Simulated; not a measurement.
A plane-wave DFT run (scalar-relativistic PAW potentials unless the input names others): input and command.

```yaml
crystal:
  lattice:
    - [3.9601791746, 0.0, 0.0]
    - [0.0, 3.9601791746, 0.0]
    - [0.0, 0.0, 25.7505390981]
  atoms:
    - { symbol: Na, position: [0.5, 0.5, 0.3300901767] }
    - { symbol: Cl, position: [0.0, 0.0, 0.3300901767] }
    - { symbol: Na, position: [0.0, 0.0, 0.4392170718] }
    - { symbol: Cl, position: [0.5, 0.5, 0.4380112623] }
    - { symbol: Na, position: [0.5, 0.5, 0.5449758681] }
    - { symbol: Cl, position: [0.0, 0.0, 0.5487625953] }
    - { symbol: C, position: [1.0, 0.5, 0.6841909216] }
    - { symbol: O, position: [1.0, 0.5, 0.7282118543] }
basis:
  ecutwfc: 420
kpoints:
  mp_grid: { grid: [7, 7, 1] }
hamiltonian:
  Xc: pbesol
scf:
  occupations: { method: gaussian, width: 0.05 }
  max_iter: 50
output:
  forces: true
  eigenvalues: true
efield:
  axis: 3
  dipole_correction: true
  ramp_width: 0.04
```

```bash
dft run input.yaml --threads 1 --pin off --max-ram 3072MiB --backend cpu --events-out ev --progress --plain --runs-dir out
```

**Question.** Will this input run?

**Answer.** The program refuses it, because of a misspelt key (the key hamiltonian.xc typed as Xc). With the key spelt rightly it is accepted.

Abridged log:
```
Error: YAML parse error: error: line 20 column 3: unknown field `Xc`, expected one of xc, dispersion, noncollinear_xc, pseudopotentials, hubbard, deformation_potential_offset, integrals
  --> <input>:20:3
   |
18 |   mp_grid: { grid: [7, 7, 1] }
19 | hamiltonian:
20 |   Xc: pbesol
   |   ^ unknown field `Xc`, expected one of xc, dispersion, noncollinear_xc, pseudopotentials, hubbard, deformation_potential_offset, integrals
21 | scf:
22 |   occupations: { method: gaussian, width: 0.05 }
   |
```